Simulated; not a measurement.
Mg:
```
Mg
1.0
    3.18895     0.00000     0.00000
   -1.59448     2.76171     0.00000
    0.00000     0.00000     5.10776
Mg
2
Direct
  0.33333   0.66667   0.75000
  0.66667   0.33333   0.25000
```

Relaxed with PBEsol. Special points in fractions of this cell's reciprocal vectors: Γ (0.000, 0.000, 0.000); M (0.500, 0.000, 0.000); K (0.333, 0.333, 0.000); A (0.000, 0.000, 0.500); L (0.500, 0.000, 0.500); H (0.333, 0.333, 0.500).

Q: List the band energies nearest the Fermi level at these points for plane-wave PAW PBEsol.

A: In eV from the Fermi level; about four levels below and three above (degenerate sets whole), none deeper than 8.9 eV; … stands for higher levels left out; points with the same levels are listed once.

```
k                    below                    above
-  -----------------------  -----------------------
Γ        -7.01 -1.64 -1.11  10.90 10.90 11.03 11.03
M              -2.21 -2.19           2.71 3.06 3.42
K        -0.68 -0.65 -0.65           4.18 4.18 4.46
A              -5.57 -5.57              5.30 5.30 …
L  -1.13 -1.13 -0.46 -0.46              8.04 8.04 …
H                        –      0.17 0.17 0.65 0.65
```

Space group P6_3/mmc (hcp (Mg type)). Symmetry was held in the PBEsol relaxation; of distortions, only those at the zone centre were tested.

Potentials: the earlier of the program's two PAW sets. The files were generated under PBE; for other functionals the program regenerates the frozen cores, and for LDA and PBEsol the local potential too.
